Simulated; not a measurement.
ZrS2:
```
CELL_PARAMETERS angstrom
      3.68035     0.00000     0.00000
     -1.84018     3.18728     0.00000
      0.00000     0.00000     5.93342
ATOMIC_POSITIONS crystal
  Zr 0.00000 0.00000 0.00000
  S  0.33333 0.66667 0.24241
  S  0.66667 0.33333 0.75759
```

Relaxed with r²SCAN+D4.

Problem. Give charges and volumes of the independent atoms from Bader basins, r²SCAN+D4 in a plane-wave PAW code.

Solution. 

```tsv
atom	Bader charge (e)	Bader volume (Å³)
Zr1	+2.20	12.3
S2	-1.10	28.7
```

Space group P-3m1 (CdI2 type). The r²SCAN+D4 relaxation kept the symmetry of its start. The run is not spin-polarised.

Potentials: the later of the program's two PAW sets.
